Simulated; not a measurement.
The computed numbers are results of r²SCAN, scalar-relativistic (no spin polarisation) in a plane-wave PAW code at 500 eV, 10×10×10 k-mesh, Gaussian smearing of 0.05 eV; PAW files: the program's generated set soft_2.

The calculation on XB, where X is one element, gave:

```yaml
Space_group: P-6m2 (No. 187)
Conventional_cell: a = 3.861 Å, b = 3.861 Å, c = 3.211 Å, α = 90.00°, β = 90.00°, γ = 120.00°
Volume: 20.73 Å³/atom
Band_gap: zero (metallic)
Density_of_states_at_the_Fermi_level: 1.0 states/(eV·atom)
Bader_charges: X 1.47; B -1.47 e
f_electrons_orthogonalised_atomic_orbitals: X 0.57
Formation_energy_from_the_elements_0_K_uncorrected: 0.28 eV/atom (unstable against the elements)
Bulk_modulus_Birch–Murnaghan: 89 GPa
Pressure_derivative_B0′: 3.2
```

Sites: X on 1a, B on 1f.

**Question.** Which element is X?
A. Th
B. Ac
C. Pa
D. Ra

**Answer.** A. X is Th, so the compound is ThB.

The structure was built from a prototype; whether the compound forms in it isn't claimed.

For elements this heavy, spin–orbit coupling would shift levels and gaps; it isn't included here. The cell is a metal with an odd number of electrons, and spin polarisation wasn't tried.

Wall times with 2 atoms in the input, where recorded: r2SCAN fixed-volume relaxation (5 runs), 26 to 30 s each; r2SCAN single point, 30 s. They ran on 2 threads of Arm Neoverse V1. Each time covers all that its run computed. The hosts were shared with other jobs. The program was a development build.
